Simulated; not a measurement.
MgS:
```cif
data_MgS
_chemical_formula_sum 'Mg1 S1'
_space_group_name_H-M_alt 'P 1'
_space_group_IT_number 1
_cell_length_a 3.66385
_cell_length_b 3.66385
_cell_length_c 3.66385
_cell_angle_alpha 60.000
_cell_angle_beta 60.000
_cell_angle_gamma 60.000
loop_
_space_group_symop_operation_xyz
  'x, y, z'
loop_
_atom_site_label
_atom_site_type_symbol
_atom_site_fract_x
_atom_site_fract_y
_atom_site_fract_z
_atom_site_occupancy
Mg1 Mg 0.00000 0.00000 0.00000 1
S1 S 0.50000 0.50000 0.50000 1
```

Relaxed with PBEsol.

Give the optical modes at the zone centre with their infrared activity from DFPT, PBEsol in a plane-wave PAW code.

Transverse frequencies, without the LO–TO term; a row sums one degenerate level.

```csv
ω (cm⁻¹),degeneracy,IR ((D/Å)²/amu),activity,symmetry
243,3,26.71,IR,T1u
```

How high does the top mode go among those that the LO–TO term moves?

397 cm⁻¹ for q along x.

Space group Fm-3m (rock salt). Symmetry was held in the PBEsol relaxation; phonons on a q-mesh show no instability.

Potentials: the earlier of the program's two PAW sets. The files were generated under PBE; for other functionals the program regenerates the frozen cores, and for LDA and PBEsol the local potential too.
